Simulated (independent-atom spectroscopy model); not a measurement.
X-ray reflectivity of CuO / Si

Model calculation of the specular X-ray reflectivity by Parratt recursion with Névot-Croce roughness and Henke factors; no beam divergence or background; θ is the grazing angle of incidence, not 2θ. Photon energy 8047.8 eV; layers from the top.

| layer | density (g/cm³) | thickness (nm) | roughness of its top (nm) |
| --- | --- | --- | --- |
| CuO | 5.7 | 46.2 | 0.84 |
| Si | 2.33 | substrate | 0.46 |

```
θ (°)  log₁₀ R
 0.07     0.00
 0.09     0.00
 0.11    -0.01
 0.13    -0.01
 0.15    -0.01
 0.17    -0.01
 0.19    -0.01
 0.21    -0.01
 0.23    -0.02
 0.25    -0.02
 0.27    -0.02
 0.29    -0.03
 0.31    -0.05
 0.33    -0.23
 0.35    -0.49
 0.37    -1.08
 0.39    -1.02
 0.41    -0.99
 0.43    -1.98
 0.45    -1.44
 0.47    -1.32
 0.49    -1.92
 0.51    -2.23
 0.53    -1.67
 0.55    -1.78
 0.57    -2.58
 0.59    -2.44
 0.61    -1.99
 0.63    -2.12
 0.65    -2.88
 0.67    -2.85
 0.69    -2.31
 0.71    -2.36
 0.73    -2.96
 0.75    -3.47
 0.77    -2.67
 0.79    -2.58
 0.81    -2.96
 0.83    -4.19
 0.85    -3.12
 0.87    -2.82
 0.89    -3.00
 0.91    -3.85
 0.93    -3.80
 0.95    -3.15
 0.97    -3.11
 0.99    -3.56
 1.01    -5.22
 1.03    -3.61
 1.05    -3.32
```

The reflectivity stays below one half from 0.35° on. Away from its ends the grid shows 9 minima deeper than 0.02 in log₁₀ R, and log₁₀ R is -3.3 at 1.05°.
